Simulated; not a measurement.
ZrAlN₃: rattling a relaxed structure

It was reached by relaxing an invented guess, and it needn't be the stable form of this composition.

Method: DFT PBE, scalar-relativistic, plane waves, PAW. Cutoff 420 eV; k points 10×10×10 on the computed 5-atom cell (Γ-centred); Gaussian smearing, width 0.10 eV; no spin polarisation.

The cell below (5 atoms, space group Pm-3m (No. 221)) is relaxed within its symmetry.

```yaml
crystal:
  lattice:
    - [3.71690, 0.00000, 0.00000]
    - [0.00000, 3.71690, 0.00000]
    - [0.00000, 0.00000, 3.71690]
  atoms:
    - { symbol: Zr, position: [0.00000, 0.00000, 0.00000] }
    - { symbol: Al, position: [0.50000, 0.50000, 0.50000] }
    - { symbol: N, position: [0.50000, 0.50000, 0.00000] }
    - { symbol: N, position: [0.00000, 0.50000, 0.50000] }
    - { symbol: N, position: [0.50000, 0.00000, 0.50000] }
```

For the test a repeat of it with 10 atoms (edges 3.72, 3.72, 7.43 Å) was strained at random (σ = 1.5 % a component), the atoms were moved at random (σ = 0.10 Å), and all was relaxed again on a coarse 6×6×4 mesh (in the run’s order of axes) with 0.20 eV smearing, with no symmetry imposed.

Problem. What happens?

Solution. It doesn't return. The energy falls by 657 meV/atom on that mesh, the volume changes by 8.3 %, and the end has space group Amm2 (No. 38) at a loose tolerance. Relaxed again on a 6×8×8 mesh with 0.02 eV smearing, the new structure lies 660 meV/atom below the first (mesh in the axes of the run's cell; the cell below is made exact in the group named). Space group Amm2 (No. 38), orthorhombic, a = 4.238 Å, b = 4.095 Å, c = 6.412 Å. Zr is surrounded by 1 N at 2.14 Å, 6 N at 2.27–2.31 Å and 6 Al at 3.02–3.13 Å; around Al lie 4 N at 1.91–1.96 Å, 2 N at 2.12 Å, 6 Zr at 3.02–3.13 Å and 2 N at 3.13 Å; N on a site of symmetry m is surrounded by 1 N at 1.50 Å, 2 Al at 1.91–1.96 Å and 2 Zr at 2.27 Å; N on a site of symmetry mm2 is surrounded by 2 Al at 2.12 Å, 1 Zr at 2.14 Å and 2 Zr at 2.31 Å.

```cif
data_structure
_symmetry_space_group_name_H-M 'Amm2'
_symmetry_Int_Tables_number 38
_cell_length_a 4.2384
_cell_length_b 4.0950
_cell_length_c 6.4119
_cell_angle_alpha 90.000
_cell_angle_beta 90.000
_cell_angle_gamma 90.000
_cell_volume 111.29
loop_
_atom_site_label
_atom_site_type_symbol
_atom_site_symmetry_multiplicity
_atom_site_Wyckoff_symbol
_atom_site_fract_x
_atom_site_fract_y
_atom_site_fract_z
_atom_site_occupancy
Zr1 Zr 2 b 0.50000 0.50000 0.64500 1
Al1 Al 2 a 0.00000 0.50000 0.98032 1
N1 N 4 d 0.00000 0.31679 0.69789 1
N2 N 2 b 0.50000 0.50000 0.97905 1
```

Wall time of the runs, where recorded: PBE single point (10 atoms), 6.6 s; PBE cell relaxation (3 runs, 5 to 10 atoms), 15 s to 7.6 min each. They ran on one thread of Intel Xeon at 2.7 GHz. Launch command: `dft run input.yaml --threads 1 --pin off --max-ram 2560MiB --backend cpu --events-out ev --progress --plain --runs-dir out`. The times give a sense of scale, and aren't a controlled comparison. The hosts were shared with other jobs. The program was a development build.
